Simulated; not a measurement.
## CdTe: a form to analyse

```cif
data_CdTe
_chemical_formula_sum 'Cd1 Te1'
_space_group_name_H-M_alt 'Pm-3m'
_space_group_IT_number 221
_space_group_name_Hall '-P 4 2 3'
_cell_length_a 3.78574
_cell_length_b 3.78574
_cell_length_c 3.78574
_cell_angle_alpha 90.000
_cell_angle_beta 90.000
_cell_angle_gamma 90.000
loop_
_atom_site_label
_atom_site_type_symbol
_atom_site_symmetry_multiplicity
_atom_site_Wyckoff_symbol
_atom_site_fract_x
_atom_site_fract_y
_atom_site_fract_z
_atom_site_occupancy
Cd1 Cd 1 a 0.00000 0.00000 0.00000 1
Te1 Te 1 b 0.50000 0.50000 0.50000 1
```

Q: List the strongest reflections for Cu Kα radiation (λ = 1.54184 Å).

A: Simulated powder pattern, Cu Kα, λ = 1.54184 Å (kinematic, ideal powder, no thermal factors, no anomalous dispersion; the 30 strongest lines at most, above 1 %, up to 2θ = 90°):

```tsv
2θ (°)	d (Å)	I/Imax (%)	hkl
33.47	2.677	100	(110)
48.07	1.893	18	(200)
59.84	1.546	36	(211)
70.34	1.338	11	(220)
80.18	1.197	15	(310)
89.73	1.093	4.0	(222)
```

The structure was relaxed: PBE, not spin-polarised, no dispersion term. The cell is a decorated prototype, which may or may not be a known phase. (spglib and pymatgen; tolerance 0.01 Å.)
